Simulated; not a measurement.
GdN (CsCl type, Pm-3m) at seven volumes, plane-wave PAW PBE, scaled uniformly. One row is withheld.

| V (Å³/atom) | P (GPa) |
|---|---|
| 12.704 | 16.28 |
| 13.122 | 9.97 |
| 13.541 | 4.60 |
| 13.960 | 0.00 |
| 14.379 | -3.92 |
| 14.798 | -7.28 |
| 15.216 | ? |

Problem. Fit the shown pressures and predict the withheld one.

Solution. P = (3/2)B₀(x^(7/2) − x^(5/2))[1 + (3/4)(B′ − 4)(x − 1)] with x = (V₀/V)^(2/3). Least squares on the six rows gives V₀ = 13.960 Å³/atom, B₀ = 141 GPa, B′ = 4.24. At V = 15.216, x = 0.9442 and P = -10.12 GPa. The run itself gave -10.15 GPa.

A made-up cell: these elements were put on the sites of a structure type; neither database checked (COD, Materials Project) lists it. COD files the formula under space group No. 225, so this cell is another polymorph or a model. Whether it is the stable phase at ambient conditions was not checked. Symmetry was held in the PBE relaxation; its stability against distortions is not shown here. Magnetic state: ferromagnetic, chosen from 3 collinear starts compared on coarse meshes (ties went to the first, and starts can fall back to one state), not a proven ground state. Caveat: open 4f shells can settle in a state that is not the lowest. No Hubbard U is applied. Scalar-relativistic: spin–orbit coupling is off unless named, which matters more the heavier the elements.

Potentials: the earlier of the program's two PAW sets.
